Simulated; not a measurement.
Input file for the program:

Input:
```yaml
crystal:
  lattice:
    - [0.0, 2.5639320718, 2.5639320718]
    - [2.5639320718, 0.0, 2.5639320718]
    - [2.5639320718, 2.5639320718, 0.0]
  atoms:
    - { symbol: Pd, position: [0.0, 0.0, 0.0] }
    - { symbol: Al, position: [0.5, 0.5, 0.5] }
kpoints:
  mp_grid: { grid: [14, 14, 14] }
basis: { xc_grid: 2 }
hamiltonian:
  xc: pbe
  pseudopotentials: { paw: { folder: ./paw }, kind: paw }
scf:
  occupations: { method: gaussian, width: 0.1 }
relax:
  f_tol: 0.01
  max_steps: 60
  cell: { stress_tol: 0.015 }
output: { eigenvalues: true }
```

Output (shortened):

```
Pseudopotential: Pd, paw, valence charge 18
Pseudopotential: Al, paw, valence charge 3
Functional definition: PBE
Crystal: 2 atoms, lattice volume = 33.709 Å³
Basis set: ecut = 420 eV, 645 PW (Γ), exchange–correlation on 50×50×50 points (8 copies of the dense FFT grid, shifted against one another)
Bands: 15, of which v1, the nominal top of the filled ones, is band 11 counted from 1 (10 counted from 0)
Symmetry: 48 space group operations
Space group: Fm-3m (ITA 225), of the structure as read, at distance tolerance 3.2e-5 Å
k-points: 104 of 2744
SCF iter   1: F=—  HF=-7513.812885 eV  |F-HF|=—  |Δ(HF+E_count)|=         —  Δρ=1.73e-1  dr2=1.37e1  ethr=3.10e-3  ⟨swp⟩=5.0  Hψ=7499  notcnv=0
preconditioner: auto → Kerker (q_TF=auto, 2.521 Å⁻¹)
SCF iter   2: F=—  HF=-7511.869514 eV  |F-HF|=—  |Δ(HF+E_count)|=    1.94e0  Δρ=7.76e-2  dr2=3.01e0  ethr=3.10e-3  ⟨swp⟩=2.1  Hψ=3806  notcnv=0  defer=42
SCF iter   3: F=—  HF=-7511.283794 eV  |F-HF|=—  |Δ(HF+E_count)|=   5.86e-1  Δρ=1.67e-2  dr2=1.51e-1  ethr=3.10e-3  ⟨swp⟩=2.2  Hψ=3134  notcnv=0  defer=44
SCF iter   4: F=—  HF=-7511.252724 eV  |F-HF|=—  |Δ(HF+E_count)|=   3.11e-2  Δρ=3.11e-3  dr2=2.31e-3  ethr=7.17e-4  ⟨swp⟩=2.2  Hψ=2689  notcnv=0  defer=44
SCF iter   5: F=—  HF=-7511.253003 eV  |F-HF|=—  |Δ(HF+E_count)|=   2.79e-4  Δρ=4.77e-4  dr2=8.08e-5  ethr=1.10e-5  ⟨swp⟩=1.9  Hψ=1977  notcnv=0  defer=44
SCF iter   6: F=—  HF=-7511.253012 eV  |F-HF|=—  |Δ(HF+E_count)|=   8.49e-6  Δρ=1.09e-4  dr2=2.32e-6  ethr=3.85e-7  ⟨swp⟩=2.5  Hψ=2307  notcnv=0  defer=44
SCF iter   7: F=-7511.253012 eV  HF=-7511.253012 eV  |F-HF|=1.50e-9  |Δ(HF+E_count)|=   1.86e-8  Δρ=1.78e-5  dr2=6.05e-8  ethr=4.76e-10  ⟨swp⟩=4.8  Hψ=6756  notcnv=0
SCF 1 converged in 7 iterations: F = -7511.253012 eV  dr2 = 6.05e-8
relax step   1: F+E_penalty+E_count = -7511.25301184 eV  Δ(F+E_penalty+E_count) = +0.000e0 eV  max|allowed force component| = 0.0 eV/Å  Δτ_max = 0.0000 Å  P = +0.127 GPa  Ω = 33.709 Å³  (7 SCF iters, dr2 threshold 1.00e-7 eV, accepted)
Crystal: 2 atoms, lattice volume = 33.749 Å³
iter 1 solved again at ethr=6.28e-8 eV; its pass at ethr=3.10e-3 eV (dr2=1.32e-5 eV) is discarded
SCF iter   1: F=—  HF=-7511.253015 eV  |F-HF|=—  |Δ(HF+E_count)|=         —  Δρ=1.73e-4  dr2=1.57e-5  ethr=6.28e-8  ⟨swp⟩=2.2  Hψ=8931  notcnv=0
preconditioner: auto → Kerker (q_TF=auto, 2.521 Å⁻¹)
SCF iter   2: F=—  HF=-7511.253018 eV  |F-HF|=—  |Δ(HF+E_count)|=   2.86e-6  Δρ=6.82e-5  dr2=8.55e-7  ethr=6.28e-8  ⟨swp⟩=2.3  Hψ=2090  notcnv=0
SCF iter   3: F=—  HF=-7511.253017 eV  |F-HF|=—  |Δ(HF+E_count)|=   1.59e-7  Δρ=3.32e-5  dr2=2.90e-7  ethr=4.07e-9  ⟨swp⟩=2.0  Hψ=2229  notcnv=0
SCF iter   4: F=-7511.253017 eV  HF=-7511.253017 eV  |F-HF|=2.14e-10  |Δ(HF+E_count)|=   5.11e-8  Δρ=5.02e-6  dr2=4.81e-9  ethr=1.92e-10  ⟨swp⟩=2.1  Hψ=5725  notcnv=0
SCF 2 converged in 4 iterations: F = -7511.253017 eV  dr2 = 4.81e-9
relax step   2: F+E_penalty+E_count = -7511.25301736 eV  Δ(F+E_penalty+E_count) = -5.520e-6 eV  max|allowed force component| = 0.0 eV/Å  Δτ_max = 0.0000 Å  P = -0.002 GPa  Ω = 33.749 Å³  energy of the carried Pulay correction = -1.007e-5 eV  (4 SCF iters, dr2 …
Crystal: 2 atoms, lattice volume = 33.749 Å³
iter 1 solved again at ethr=2.01e-9 eV; its pass at ethr=3.10e-3 eV (dr2=4.23e-7 eV) is discarded
SCF iter   1: F=—  HF=-7511.253017 eV  |F-HF|=—  |Δ(HF+E_count)|=         —  Δρ=5.09e-6  dr2=5.08e-9  ethr=2.01e-9  ⟨swp⟩=3.5  Hψ=13166  notcnv=0
preconditioner: auto → Kerker (q_TF=auto, 2.521 Å⁻¹)
SCF iter   2: F=—  HF=-7511.253023 eV  |F-HF|=—  |Δ(HF+E_count)|=   6.32e-6  Δρ=2.62e-6  dr2=1.74e-9  ethr=2.42e-11  ⟨swp⟩=2.0  Hψ=2182  notcnv=0
SCF iter   3: F=—  HF=-7511.253023 eV  |F-HF|=—  |Δ(HF+E_count)|=  5.11e-10  Δρ=1.38e-6  dr2=3.97e-10  ethr=8.29e-12  ⟨swp⟩=1.1  Hψ=1638  notcnv=0
SCF iter   4: F=—  HF=-7511.253023 eV  |F-HF|=—  |Δ(HF+E_count)|=  6.37e-11  Δρ=1.61e-7  dr2=9.01e-12  ethr=1.89e-12  ⟨swp⟩=2.4  Hψ=2691  notcnv=0
SCF iter   5: F=-7511.253023 eV  HF=-7511.253023 eV  |F-HF|=0.00e0  |Δ(HF+E_count)|=  2.73e-12  Δρ=5.24e-8  dr2=1.07e-12  ethr=1.00e-12  ⟨swp⟩=4.7  Hψ=5083  notcnv=0
SCF 3 converged in 5 iterations: F = -7511.253023 eV  dr2 = 1.07e-12
relax step   3: F+E_penalty+E_count = -7511.25302285 eV  Δ(F+E_penalty+E_count) = -5.493e-6 eV  max|allowed force component| = 0.0 eV/Å  Δτ_max = 0.0000 Å  P = -0.002 GPa  Ω = 33.749 Å³  stress off target by 2.01e-3 GPa  SCF on the basis re-selected at this …
basis re-selected at this cell: Δ(F+E_penalty+E_count) = -5.493e-6 eV, ΔP = +0.000 GPa vs the last step
the relaxation is at rest under the 48 symmetry operations that the run kept from its start: a minimum is not shown …
SCF converged after 5 iterations
Stability not checked: this state was not tested for a lower state beside it, because too few of the mixer's solves of this state at the end of the SCF gave a …
Free energy (F): -7511.253023 eV
Harris-Foulkes:  -7511.253023 eV  (|F-HF|=0.00e0)
Internal energy: -7511.247449 eV  (E = F + TS)
E sigma→0 (E₀):  -7511.250236 eV
Entropy (-TS):   -0.005574 eV (-2.787 meV/atom)
Fermi energy:    12.464651 eV
--- Per-component energies (eV) ---
  E_band       = -261.321778
  E_kinetic    = 473.727556
  E_local      = -2720.136266  (includes V_loc(G=0)·N_el)
  E_nonlocal   = 379.729898
  E_hartree    = 1121.116626
  E_xc         = -176.640728
  E_vxc        = -204.874892  (∫ρ·V_xc dr)
  E_paw        = -4281.048420  (= ΣΔE_a)
  E_vpaw       = -432.001613  (= ΣTr[D̂ρ^β])
  E_aug_tail   = 0.000244  (compensation charges beyond the density's cutoff)
  E_ewald      = -2307.996358
  E_smearing   = -0.005574  (= −TS)
  E_closure    = 0.000000  (closes the sum)
  Σ components = -7511.253023   (vs F -7511.253023, Δ=0.00e0)
  [band-id]    e_kinetic+e_local+e_nonlocal+2·e_hartree+e_vxc+e_vpaw+e_augmentation_tail = -261.321822   (vs E_band -261.321778, Δ=-4.40e-5)
--- Forces (eV/Å), atoms counted from 1 ---
  atom   1  Pd     0.00000000     0.00000000     0.00000000
  atom   2  Al     0.00000000     0.00000000     0.00000000
  max |Σ_I F_I| component: 0.0 eV/Å
--- Stress (GPa, compression-positive) ---
       -0.002011       0.000000       0.000000
        0.000000      -0.002011       0.000000
        0.000000       0.000000      -0.002011
  P = ⅓ Tr σ = -0.0020 GPa (-0.020 kbar)
--- Band table (eV; the first three rows and the last of 104) ---
  k-point 0: bands = ["-72.4590", "-38.2006", "-38.2006", "-38.2006", "3.2612", "8.8183", "8.8183", "8.8183", "8.8550", "8.8550", "17.9410", "17.9410", "17.9410", "22.3882", "23.3982"]
  k-point 1: bands = ["-72.4590", "-38.2015", "-38.2008", "-38.2008", "3.3544", "8.7869", "8.8098", "8.8098", "8.8675", "8.8675", "17.4931", "18.0038", "18.0038", "21.9148", "23.3836"]
  k-point 2: bands = ["-72.4589", "-38.2037", "-38.2012", "-38.2012", "3.6315", "8.6970", "8.7184", "8.7184", "8.9748", "8.9748", "16.3881", "18.1753", "18.1753", "21.2873", "23.1984"]
  k-point 103: bands = ["-72.4580", "-38.2126", "-38.2106", "-38.2074", "6.5315", "8.2235", "8.4405", "8.6040", "9.9643", "11.8055", "12.0012", "12.5571", "13.1464", "22.0380", "22.1383"]
--- Relaxed structure (2 steps of the walk, 2 accepted, 1 SCFs on fresh bases) ---
  F+E_penalty+E_count = -7511.25302285 eV   max|allowed force component| = 0.0 eV/Å   (the final SCF, on the basis selected at the relaxed cell)
  cell:  # Å, volume = 33.7491 Å³
    - [0.0, 2.5649412454462923, 2.5649412454462923]
    - [2.5649412454462923, 0.0, 2.5649412454462923]
    - [2.5649412454462923, 2.5649412454462923, 0.0]
  atoms:
    - { symbol: Pd, position: [0.0, 0.0, 0.0] }
    - { symbol: Al, position: [0.5, 0.5, 0.5] }
```

Cost: around 8 core-seconds (rough) on shared cores.

The start of the workflow was typed in or built on a structure type; neither database checked (COD, Materials Project) lists it. Whether it is the stable phase at ambient conditions was not checked. The cell was relaxed with PBE under the symmetry of its start; whether a distortion lowers the energy is not shown. No spin polarisation was allowed. Spin–orbit coupling is left out wherever it is not named.

Potentials: the earlier of the program's two PAW sets.

The program is a plane-wave DFT code.
